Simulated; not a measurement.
NbP in space group P-6m2 (No. 187; Nb on 1a, P on 1f) at seven volumes, plane-wave PAW HSE06, shape and atoms relaxed at each. One row is withheld.

```csv
V (Å³/atom),P (GPa)
14.303,?
14.774,13.65
15.246,6.09
15.718,-0.01
16.189,-5.61
16.661,-10.42
17.132,-14.54
```

**Question.** Fit the shown pressures and predict the withheld one.

**Answer.** P = (3/2)B₀(x^(7/2) − x^(5/2))[1 + (3/4)(B′ − 4)(x − 1)] with x = (V₀/V)^(2/3). Least squares on the six rows gives V₀ = 15.708 Å³/atom, B₀ = 197 GPa, B′ = 3.79. At V = 14.303, x = 1.0645 and P = 22.04 GPa. The run itself gave 22.50 GPa.

The relaxed shape does not change smoothly along the series. The c axis is 3.288, 3.306, 3.307 and 3.324 Å at 14.774, 15.246, 15.718 and 16.189 Å³/atom: it nearly stands still between the middle two and grows steadily elsewhere. One smooth curve is thus fitted across a kink, which may account for part or all of the miss. Whether the kink is physical or comes from the k-mesh was not tested.

A made-up cell: these elements were put on the sites of a structure type; neither database checked (COD, Materials Project) lists it. COD files the formula under space group No. 141, so this cell is another polymorph or a model. Its standing as an ambient phase is unchecked. Symmetry was held in the HSE06 relaxation; its stability against distortions is not shown here. No spin polarisation was allowed. The hybrid run found no gap, on a coarse k-mesh.

Potentials: the later of the program's two PAW sets.
